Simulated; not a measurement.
Input:

Input:
```yaml
crystal:
  lattice:
    - [3.3205483237, 0.0, 0.0]
    - [-1.6602741618, 2.8756792028, 0.0]
    - [0.0, 0.0, 15.1506973786]
  atoms:
    - { symbol: Mo, position: [0.3333333333, 0.6666666667, 0.25] }
    - { symbol: Mo, position: [0.6666666667, 0.3333333333, 0.75] }
    - { symbol: Se, position: [0.3333333333, 0.6666666667, 0.6398491264] }
    - { symbol: Se, position: [0.6666666667, 0.3333333333, 0.1398491264] }
    - { symbol: Se, position: [0.6666666667, 0.3333333333, 0.3601508736] }
    - { symbol: Se, position: [0.3333333333, 0.6666666667, 0.8601508736] }
kpoints:
  mp_grid: { grid: [10, 10, 2] }
  band_path:
    path:
      - [[0.0, 0.0, 0.0], [0.5, 0.0, 0.0], [0.3333333333, 0.3333333333, 0.0], [0.0, 0.0, 0.0], [0.0, 0.0, 0.5], [0.5, 0.0, 0.5], [0.3333333333, 0.3333333333, 0.5], [0.0, 0.0, 0.5]]  # Γ-M-K-Γ-A-L-H-A
      - [[0.5, 0.0, 0.5], [0.5, 0.0, 0.0]]  # L-M
      - [[0.3333333333, 0.3333333333, 0.5], [0.3333333333, 0.3333333333, 0.0]]  # H-K
      - [VBM, CBM]
    npoints: 12
basis: { xc_grid: 2 }
hamiltonian:
  xc: pbe
  pseudopotentials: { kind: paw }
scf:
  n_extra_bands: 12
  convergence: { dr2_threshold: 0.0000000001 }
  occupations: { method: fixed }
checkpoint: { write: static.run }
output:
  forces: true
  stress: true
  eigenvalues: true
  cutoff_correction: 700 eV
  dos:
    e_range: [-15.0, 12.0]
    de: 0.05
    nscf_kmesh: { grid: [15, 15, 3] }
    projected: { site_lists: { cell: [Mo, Se] } }
```

Output (shortened):

```
Pseudopotential: Mo, paw, valence charge 14
Pseudopotential: Se, paw, valence charge 16
Functional definition: PBE
Crystal: 6 atoms, lattice volume = 144.671 Å³
Basis set: ecut = 420 eV, 2871 PW (Γ), exchange–correlation on 48×48×216 points (8 copies of the dense FFT grid, shifted against one another)
Bands: 58, of which v1, the nominal top of the filled ones, is band 46 counted from 1 (45 counted from 0)
Symmetry: 24 space group operations
Space group: P63/mmc (ITA 194), of the structure as read, at distance tolerance 5.2e-5 Å
k-points: 28 of 200
SCF iter   1: F=—  HF=-31792.452355 eV  |F-HF|=—  |Δ(HF+E_count)|=         —  Δρ=4.48e-3  dr2=1.17e-2  ethr=1.77e-3  ⟨swp⟩=5.0  Hψ=5048  notcnv=0  defer=248
preconditioner: auto → Resta (q_TF=auto, 2.530 Å⁻¹)
SCF iter   2: F=—  HF=-31792.461315 eV  |F-HF|=—  |Δ(HF+E_count)|=   8.96e-3  Δρ=2.59e-3  dr2=3.80e-3  ethr=1.27e-5  ⟨swp⟩=2.0  Hψ=2470  notcnv=0  defer=278
SCF iter   3: F=—  HF=-31792.465952 eV  |F-HF|=—  |Δ(HF+E_count)|=   4.64e-3  Δρ=9.76e-4  dr2=3.70e-3  ethr=4.13e-6  ⟨swp⟩=2.0  Hψ=2239  notcnv=0  defer=278
SCF iter   4: F=—  HF=-31792.465554 eV  |F-HF|=—  |Δ(HF+E_count)|=   3.98e-4  Δρ=1.90e-4  dr2=7.02e-5  ethr=4.02e-6  ⟨swp⟩=2.0  Hψ=1702  notcnv=0  defer=278
SCF iter   5: F=—  HF=-31792.465560 eV  |F-HF|=—  |Δ(HF+E_count)|=   6.10e-6  Δρ=5.80e-5  dr2=1.58e-5  ethr=7.64e-8  ⟨swp⟩=2.1  Hψ=2021  notcnv=0  defer=126
SCF iter   6: F=—  HF=-31792.465564 eV  |F-HF|=—  |Δ(HF+E_count)|=   4.37e-6  Δρ=2.59e-5  dr2=2.52e-6  ethr=1.72e-8  ⟨swp⟩=2.6  Hψ=2767  notcnv=0  defer=112
SCF iter   7: F=—  HF=-31792.465560 eV  |F-HF|=—  |Δ(HF+E_count)|=   4.82e-6  Δρ=1.08e-5  dr2=2.23e-7  ethr=2.74e-9  ⟨swp⟩=2.0  Hψ=2017  notcnv=0  defer=112
SCF iter   8: F=—  HF=-31792.465560 eV  |F-HF|=—  |Δ(HF+E_count)|=   3.05e-7  Δρ=3.39e-6  dr2=1.67e-8  ethr=2.43e-10  ⟨swp⟩=2.1  Hψ=2748  notcnv=0  defer=112
SCF iter  10: F=-31792.465560 eV  HF=-31792.465560 eV  |F-HF|=8.37e-11  |Δ(HF+E_count)|=   2.11e-9  Δρ=1.38e-7  dr2=3.10e-11  ethr=1.00e-12  ⟨swp⟩=13.0  Hψ=7856  notcnv=0
SCF 1 converged in 10 iterations: F = -31792.465560 eV  dr2 = 3.10e-11
NSCF: frozen V_eff on 28 k-points
NSCF: frozen V_eff on 28 k-points
NSCF: frozen V_eff on 28 k-points
NSCF: frozen V_eff on 28 k-points
NSCF: frozen V_eff on 8 k-points
NSCF: frozen V_eff on 15 k-points
NSCF: frozen V_eff on 10 k-points
NSCF: frozen V_eff on 8 k-points
NSCF: frozen V_eff on 16 k-points
NSCF: frozen V_eff on 7 k-points
NSCF: frozen V_eff on 11 k-points
NSCF: frozen V_eff on 5 k-points
NSCF: frozen V_eff on 2 k-points
NSCF: frozen V_eff on 124 k-points
NSCF: frozen V_eff on 54 k-points
SCF converged after 10 iterations
Free energy (F): -31792.465560 eV
Harris-Foulkes:  -31792.465560 eV  (|F-HF|=8.37e-11)
Internal energy: -31792.465560 eV  (E = F + TS)
E sigma→0 (E₀):  -31792.465560 eV
Estimated correction to a cutoff of 700 eV: -0.004978 eV
Fermi energy:    9.202012 eV
--- Per-component energies (eV) ---
  E_band       = -1885.340082
  E_kinetic    = 1356.077906
  E_local      = -15552.560291  (includes V_loc(G=0)·N_el)
  E_nonlocal   = -2095.873919
  E_hartree    = 7335.850235
  E_xc         = -784.379307
  E_vxc        = -851.510340  (∫ρ·V_xc dr)
  E_paw        = -14048.361520  (= ΣΔE_a)
  E_vpaw       = 586.828260  (= ΣTr[D̂ρ^β])
  E_aug_tail   = -0.002242  (compensation charges beyond the density's cutoff)
  E_ewald      = -8003.216422
  E_smearing   =  0.000000  (= −TS)
  E_closure    =  0.000000  (closes the sum)
  Σ components = -31792.465560   (vs F -31792.465560, Δ=0.00e0)
  [band-id]    e_kinetic+e_local+e_nonlocal+2·e_hartree+e_vxc+e_vpaw+e_augmentation_tail = -1885.340156   (vs E_band -1885.340082, Δ=-7.47e-5)
--- Forces (eV/Å), atoms counted from 1 ---
  atom   1  Mo     0.00000000     0.00000000     0.00000000
  atom   2  Mo     0.00000000     0.00000000     0.00000000
  atom   3  Se     0.00000000     0.00000000     0.00025428
  atom   4  Se     0.00000000     0.00000000     0.00025428
  atom   5  Se     0.00000000     0.00000000    -0.00025428
  atom   6  Se     0.00000000     0.00000000    -0.00025428
  max |Σ_I F_I| component: 1.27e-17 eV/Å
--- Stress (GPa, compression-positive) ---
        0.000485       0.000000       0.000000
        0.000000       0.000485       0.000000
        0.000000       0.000000      -0.002761
  P = ⅓ Tr σ = -0.0006 GPa (-0.006 kbar)
--- Band table (eV; the first three rows and the last of 28) ---
  k-point 0: bands = ["-51.6232", "-51.6232", "-38.1539", "-38.1539", "-38.1539", "-38.1539", "-38.1536", "-38.1536", "-38.1536", "-38.1536", "-38.1133", "-38.1133", "-38.1133", "-38.1133", "-38.1124", "-38.1124", "-38.1124", "-38.1124", "-38.0976", …
  k-point 1: bands = ["-51.6232", "-51.6232", "-38.1539", "-38.1539", "-38.1539", "-38.1539", "-38.1536", "-38.1536", "-38.1536", "-38.1536", "-38.1133", "-38.1133", "-38.1133", "-38.1133", "-38.1124", "-38.1124", "-38.1124", "-38.1124", "-38.0976", …
  k-point 2: bands = ["-51.6212", "-51.6212", "-38.1538", "-38.1538", "-38.1536", "-38.1536", "-38.1535", "-38.1535", "-38.1532", "-38.1532", "-38.1134", "-38.1134", "-38.1133", "-38.1133", "-38.1126", "-38.1126", "-38.1124", "-38.1124", "-38.0974", …
  k-point 27: bands = ["-51.6001", "-51.6001", "-38.1523", "-38.1523", "-38.1517", "-38.1517", "-38.1510", "-38.1510", "-38.1509", "-38.1509", "-38.1147", "-38.1147", "-38.1140", "-38.1140", "-38.1133", "-38.1133", "-38.1129", "-38.1129", "-38.0956", …
```

Cost: around 2.3 core-minutes (rough) on shared cores.

Space group P6_3/mmc. Symmetry was held in the PBE relaxation. The run is not spin-polarised. The volume lies over 15 % above that of the usual cell of this phase: another minimum, or an error of the functional. A crystal of weakly bound layers computed without a dispersion correction: the cell and the soft elastic constants depend strongly on that. Scalar-relativistic: spin–orbit coupling is off unless named, which matters more the heavier the elements.

Potentials: the later of the program's two PAW sets.

The program is a plane-wave DFT code.
